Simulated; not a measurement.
The relaxed structure here is a generated cell of SiC: the first start was made by a random draw of sites in a space group, and the end was not matched to a known phase here, so it may be hypothetical. Known forms of SiC include space group No. 186, 216.

One stationary structure of SiC. Space group P6/mmm (No. 191). All values below come from PBEsol (plane waves to 420 eV, PAW, scalar-relativistic).

```cif
data_C3Si3
_chemical_formula_sum 'C3 Si3'
_space_group_name_H-M_alt 'P6/mmm'
_space_group_IT_number 191
_space_group_name_Hall '-P 6 2'
_cell_length_a 4.84543
_cell_length_b 4.84543
_cell_length_c 3.74037
_cell_angle_alpha 90.000
_cell_angle_beta 90.000
_cell_angle_gamma 120.000
loop_
_atom_site_label
_atom_site_type_symbol
_atom_site_symmetry_multiplicity
_atom_site_Wyckoff_symbol
_atom_site_fract_x
_atom_site_fract_y
_atom_site_fract_z
_atom_site_occupancy
C1 C 3 f 0.00000 0.50000 0.00000 1
Si1 Si 3 g 0.50000 0.50000 0.50000 1
```

```yaml
volume_per_atom: 12.68 Å³
band_gap: no gap (metallic)
Density of states at the Fermi level: about 0.44 states/eV/atom (0.05 eV Fermi–Dirac broadening, 11×11×12 k-mesh)
shortest_distances: C–Si 1.87 Å; C–C 2.42 Å; Si–Si 2.42 Å
k-mesh: 11×11×12
```

Band energies at high-symmetry points (eV from the Fermi level; labels of this space group; no spin-orbit coupling), from −5 eV up to 2.0 eV:

```csv
point,energies
Γ,-4.99 -4.99 -3.77 -3.77 -0.45 1.39 1.39 1.97
M,-4.78 -4.12 -3.85 -2.28 -1.50 -1.25 -0.86 0.99 1.27
K,-4.72 -4.72 -4.15 -3.92 -3.40 -3.40 0.07 0.66 0.66 1.33
A,-3.09 -3.09 -2.15 -2.15 0.94
L,-4.07 -3.75 -0.60 -0.46 -0.24 -0.19 -0.13 0.09 0.71 1.85
H,-2.24 -2.24 -2.02 -1.45 -1.45 -1.27 1.20 1.20 1.46 1.46
```

The run was done without spin polarisation; magnetic states were not tried.

The run could not lose the symmetry of its start, so the end can be a saddle point.
